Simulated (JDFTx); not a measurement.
An input for a modified build of JDFTx (YSe(100), vacuum; bohr, hartree) and the course of its log:

```
lattice \
  7.6924157279 0.0000000000 0.0000000000 \
  0.0000000000 7.6924157279 0.0000000000 \
  0.0000000000 0.0000000000 46.4872626658
coords-type Lattice
ion Se 0.5000000000 0.5000000000 -0.1832539442 0
ion Se 0.0000000000 0.0000000000 -0.0585037600 0
ion Se 0.5000000000 0.5000000000 0.0585037600 0
ion Se 0.0000000000 0.0000000000 0.1832539442 0
ion Y 0.0000000000 0.0000000000 -0.1690258594 0
ion Y 0.5000000000 0.5000000000 -0.0585037600 0
ion Y 0.0000000000 0.0000000000 0.0585037600 0
ion Y 0.5000000000 0.5000000000 0.1690258594 0
ion-species pseudo/se_pbe_v1.upf
ion-species pseudo/y_pbe_v1.4.upf
elec-cutoff 20 100
elec-ex-corr gga-PBE
coulomb-interaction Slab 001
coulomb-truncation-embed 0 0 0
kpoint-folding 6 6 1
elec-smearing Fermi 0.01
elec-n-bands 48
electronic-scf nIterations 100 energyDiffThreshold 1e-09
wavefunction read vac.wfns
elec-initial-eigenvals vac.eigenvals
dump-name vac3.$VAR
dump End State Ecomponents EigStats BandEigs Forces ElecDensity IonicPositions Fillings Kpoints Dtot
```

```
[one cycle in 5 is shown, and the last three; fluid-solver lines are left out]
	FillingsUpdate:  mu: -0.102417836  nElectrons: 68.000000
SCF: Cycle:  0   F: -192.888739555863168   dF: -3.381e-10   |Residual|: 3.555e-05   |deigs|: 4.565e-05
	FillingsUpdate:  mu: -0.102421084  nElectrons: 68.000000
SCF: Cycle:  5   F: -192.888739883518696   dF: -2.617e-08   |Residual|: 3.321e-06   |deigs|: 1.394e-05
	FillingsUpdate:  mu: -0.102423348  nElectrons: 68.000000
SCF: Cycle: 10   F: -192.888739985855210   dF: -1.831e-08   |Residual|: 1.684e-06   |deigs|: 8.894e-06
	FillingsUpdate:  mu: -0.102426996  nElectrons: 68.000000
SCF: Cycle: 15   F: -192.888740057543259   dF: -1.284e-08   |Residual|: 6.692e-07   |deigs|: 8.109e-06
	FillingsUpdate:  mu: -0.102430433  nElectrons: 68.000000
SCF: Cycle: 20   F: -192.888740115746145   dF: -1.201e-08   |Residual|: 8.550e-07   |deigs|: 7.542e-06
	FillingsUpdate:  mu: -0.102430490  nElectrons: 68.000000
SCF: Cycle: 25   F: -192.888740174724376   dF: -1.152e-08   |Residual|: 3.531e-06   |deigs|: 8.435e-06
	FillingsUpdate:  mu: -0.102430604  nElectrons: 68.000000
SCF: Cycle: 30   F: -192.888740227072049   dF: -1.015e-08   |Residual|: 5.990e-06   |deigs|: 7.807e-06
	FillingsUpdate:  mu: -0.102430949  nElectrons: 68.000000
SCF: Cycle: 35   F: -192.888740273611802   dF: -9.076e-09   |Residual|: 5.841e-06   |deigs|: 7.296e-06
	FillingsUpdate:  mu: -0.102431012  nElectrons: 68.000000
SCF: Cycle: 40   F: -192.888740316048796   dF: -8.096e-09   |Residual|: 5.415e-06   |deigs|: 6.562e-06
	FillingsUpdate:  mu: -0.102433066  nElectrons: 68.000000
SCF: Cycle: 45   F: -192.888740356663959   dF: -7.811e-09   |Residual|: 2.136e-06   |deigs|: 6.480e-06
	FillingsUpdate:  mu: -0.102430779  nElectrons: 68.000000
SCF: Cycle: 50   F: -192.888740393638756   dF: -6.456e-09   |Residual|: 1.747e-07   |deigs|: 5.229e-06
	FillingsUpdate:  mu: -0.102430303  nElectrons: 68.000000
SCF: Cycle: 55   F: -192.888740427154630   dF: -6.412e-09   |Residual|: 2.407e-07   |deigs|: 6.778e-06
	FillingsUpdate:  mu: -0.102430217  nElectrons: 68.000000
SCF: Cycle: 60   F: -192.888740456217050   dF: -5.808e-09   |Residual|: 5.760e-07   |deigs|: 7.793e-06
	FillingsUpdate:  mu: -0.102430307  nElectrons: 68.000000
SCF: Cycle: 65   F: -192.888740485630535   dF: -6.313e-09   |Residual|: 7.402e-07   |deigs|: 2.045e-05
	FillingsUpdate:  mu: -0.102430256  nElectrons: 68.000000
SCF: Cycle: 70   F: -192.888740533126025   dF: -2.723e-09   |Residual|: 1.208e-06   |deigs|: 6.432e-06
	FillingsUpdate:  mu: -0.102430222  nElectrons: 68.000000
SCF: Cycle: 75   F: -192.888740548997049   dF: -4.693e-09   |Residual|: 8.061e-07   |deigs|: 8.044e-06
	FillingsUpdate:  mu: -0.102429585  nElectrons: 68.000000
SCF: Cycle: 80   F: -192.888740561719374   dF: -2.046e-09   |Residual|: 3.784e-07   |deigs|: 4.010e-06
	FillingsUpdate:  mu: -0.102429313  nElectrons: 68.000000
SCF: Cycle: 85   F: -192.888740579165358   dF: -2.109e-09   |Residual|: 2.165e-07   |deigs|: 4.573e-06
	FillingsUpdate:  mu: -0.102428925  nElectrons: 68.000000
SCF: Cycle: 90   F: -192.888740589835322   dF: -2.227e-09   |Residual|: 2.627e-07   |deigs|: 4.655e-06
	FillingsUpdate:  mu: -0.102429096  nElectrons: 68.000000
SCF: Cycle: 95   F: -192.888740601096373   dF: -2.137e-09   |Residual|: 4.122e-07   |deigs|: 4.487e-06
	FillingsUpdate:  mu: -0.102428615  nElectrons: 68.000000
SCF: Cycle: 97   F: -192.888740605235427   dF: -2.003e-09   |Residual|: 4.029e-07   |deigs|: 4.189e-06
	FillingsUpdate:  mu: -0.102428980  nElectrons: 68.000000
SCF: Cycle: 98   F: -192.888740607587948   dF: -2.353e-09   |Residual|: 4.736e-07   |deigs|: 4.859e-06
	FillingsUpdate:  mu: -0.102428920  nElectrons: 68.000000
SCF: Cycle: 99   F: -192.888740610480767   dF: -2.893e-09   |Residual|: 5.051e-07   |deigs|: 5.903e-06
SCF: None of the convergence criteria satisfied after 100 iterations.
IonicMinimize: Iter:   0  F: -192.888740610480767  |grad|_K:  0.000e+00
IonicMinimize: Converged (|grad|_K<1.000000e-04).
```

This run gave no converged result. The loop ran out of cycles short of its threshold. It has stalled and not diverged: the last ten energies span 2e-08 Ha, so the total is near its end, but levels, forces and charges aren't shown converged.
